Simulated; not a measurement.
SrTe (rock salt), relaxed with LDA (plane waves, PAW): a = 6.5260 Å, b = 6.5260 Å, c = 6.5260 Å, α = 90.00°, β = 90.00°, γ = 90.00°.

| Quantity | Result |
|---|---|
| gap (eV) | 1.44 |
| B₀ by P(V) fit (GPa) | 39.3 |

Question: The same phase is relaxed and computed with HSE06 in the same code. What are the cell and these values now?

Answer: a = b = c = 6.6963 Å, α = β = γ = 90.00°.

gap (eV): 2.48
B₀ by P(V) fit (GPa): 34.3

All cells were relaxed under the symmetry of their starts (and spin orders); stability against distortions was not tested throughout. Scalar-relativistic: spin–orbit coupling is off unless named, which matters more the heavier the elements.

Potentials: the later of the program's two PAW sets.

The program is a plane-wave DFT code.
